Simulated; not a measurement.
A starting guess for SiNi$_{2}$:

```
CELL_PARAMETERS angstrom
      4.93964     0.00000     0.00000
      0.00000     3.75445     0.00000
      0.00000     0.00000     7.14028
ATOMIC_POSITIONS crystal
  Ni 0.53800 0.25000 0.78200
  Ni 0.03800 0.25000 0.71800
  Ni 0.46200 0.75000 0.21800
  Ni 0.96200 0.75000 0.28200
  Ni 0.17400 0.25000 0.06200
  Ni 0.67400 0.25000 0.43800
  Ni 0.82600 0.75000 0.93800
  Ni 0.32600 0.75000 0.56200
  Si 0.70200 0.25000 0.11100
  Si 0.20200 0.25000 0.38900
  Si 0.29800 0.75000 0.88900
  Si 0.79800 0.75000 0.61100
```
Starting moments (μB, in the order of the atoms Ni Ni Ni Ni Ni Ni Ni Ni Si Si Si Si): 2.0 2.0 2.0 2.0 2.0 2.0 2.0 2.0 0.0 0.0 0.0 0.0.

Problem. What pressure and largest force component does r²SCAN in a plane-wave PAW code find here?

Solution. -8.4 GPa and 0.48 eV/Å.

Problem. Cell and atoms are relaxed under the start's symmetry. What changes?

Solution. The volume shrinks by 3.5 % and the energy changes by -18 meV/atom; space group Pnma. Structure at the end of this first relaxation, on a coarse k-mesh:
```
CELL_PARAMETERS angstrom
      4.91515     0.00000     0.00000
      0.00000     3.71034     0.00000
      0.00000     0.00000     7.00444
ATOMIC_POSITIONS crystal
  Ni 0.54192 0.25000 0.79306
  Ni 0.04192 0.25000 0.70694
  Ni 0.45808 0.75000 0.20694
  Ni 0.95808 0.75000 0.29306
  Ni 0.17161 0.25000 0.06002
  Ni 0.67161 0.25000 0.43998
  Ni 0.82839 0.75000 0.93998
  Ni 0.32839 0.75000 0.56002
  Si 0.70886 0.25000 0.11371
  Si 0.20886 0.25000 0.38629
  Si 0.29114 0.75000 0.88629
  Si 0.79114 0.75000 0.61371
```

Symmetry was held in the r²SCAN relaxation. The run began spin-polarised and lost nearly all of its moments: 0.18 μB per cell is left.

Potentials: the later of the program's two PAW sets.
